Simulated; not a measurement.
Values for one crystal, relaxed and computed with an electronic-structure code at the PBEsol level (PAW); other levels are named.

| Item | Value |
|---|---|
| Volume per atom | 33.68 Å³ |
| Band gap | 5.23 eV (direct) |
| HSE06 gap on the PBEsol cell | 6.64 eV |
| Conduction-band minimum | at Γ |
| Electron effective mass with spin–orbit coupling, band 2 of 2 at the edge | 0.35 along [100], 0.43 along [110], 0.54 along [111] (mₑ) |
| Formation energy from the elements (no fitted shifts) | -1.96 eV/atom |
| Electron effective mass with spin–orbit coupling, band 1 of 2 at the edge | 1.3 along [100], 0.77 along [110], 0.56 along [111] (mₑ) |

### Question
Which of these materials gives this?
(A) CsGeI3, R3m (Cs on 3a, Ge on 3a, I on 9b)
(B) SrZrO3, P4mm (Sr on 1b, Zr on 1a, O on 1a, O on 2c)
(C) CsCl, CsCl type
(D) CsBr, CsCl type

### Answer
C, CsCl, CsCl type

Space group Pm-3m (CsCl type). Symmetry was held in the PBEsol relaxation. The references are the lowest solids computed at this level, not always the standard phases (solids in place of the gases). Spin–orbit coupling is left out wherever it is not named.

Potentials: the later of the program's two PAW sets.
